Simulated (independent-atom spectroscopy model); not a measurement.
Simulated ion backscattering from a thin film (Rutherford cross sections with L'Ecuyer screening, mean atomic weights, no energy loss or resonances); ideal resolution, and atoms about as light as the ion give no peak. Conditions: 2 MeV ⁴He ions, scattering angle 170°.

Task: Which composition gives this spectrum?

```
energy (keV)  relative intensity
        1105                14.6
        1791                80.3
        1816               100.0
```

In this model the signal per atom, relative to the largest, is 0.0365 for the peak at 1105, 0.803 for the peak at 1791, 1.00 for the peak at 1816.

A. Nd₂HoAl₂
B. Nd₂HoAl₃
C. NdHoAl₄
D. Nd₂Ho₃Al₄

Result: C. Assignments: 1105 Al, 1791 Nd, 1816 Ho. Intensity over signal per atom gives Al 14.6/0.0365 ≈ 400, Nd 80.3/0.803 ≈ 100, Ho 100.0/1.00 ≈ 100, in the ratio 4 : 1 : 1.
